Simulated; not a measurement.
Convex hull of As–Pb

Computed with an electronic-structure code, DFT PBE, scalar-relativistic, plane waves, PAW. Settings: cutoff 420 eV, Γ-centred meshes spaced at most about 0.3 Å⁻¹, and about 0.25 Å⁻¹ or finer for metals (2π included), Gaussian smearing. No spin polarisation.

The zero of energy is the elements' standard structures at the same level; no fitted shifts are applied.

These are static total energies at zero pressure. Spin–orbit coupling, which can matter for Pb, is left out. In As3Pb I4/mmm, AsPb2 Fm-3m, AsPb3 Pm-3m an odd number of electrons in the primitive cell allows no gap without spin; a larger cell or a magnetic state could open one. The reference form of As is held partly by dispersion forces, which this level lacks.

Database cells and invented structures were relaxed alike (other known phases may be missing); the table has the lowest at each composition. The lowest database cells of As (-0.001) and Pb (-0.007) lie slightly below the reference, and the hull starts from those values.

```csv
phase,lowest structure,reached from,V (Å³/atom),ΔE_f (eV/atom),above hull (eV/atom),gap on mesh (eV)
As3Pb,I4/mmm (No. 139),TiAl3 (D0_22) type (I4/mmm),23.0,0.406,0.408,0.00
As2Pb,P4/nmm (No. 129),ThAs2 type (P4/nmm),25.3,0.136,0.139,0.00
AsPb,P6_3/mmc (No. 194),"MnP type (Pnma), changed on relaxing",29.1,0.060,0.064,0.00
AsPb2,Fm-3m (No. 225),Al2Au type (Fm-3m),32.1,0.114,0.119,0.00
AsPb3,Pm-3m (No. 221),Cu3Au (L1_2) type (Pm-3m),29.0,0.104,0.109,0.00
AsPb4,Im-3m (No. 229),Hg4Pt type (Im-3m),34.5,0.202,0.207,0.00
```

No compound lies below the elements; the nearest is AsPb at 0.060 eV/atom.

AsPb in this cell would release 64 meV/atom by parting into 50.0 % As + 50.0 % Pb (shares of atoms). AsPb3 in this cell would release 109 meV/atom by parting into 25.0 % As + 75.0 % Pb (shares of atoms). AsPb2 in this cell would release 119 meV/atom by parting into 33.3 % As + 66.7 % Pb (shares of atoms). Some types were kept out of the candidates beforehand, so the set may lack a known form.
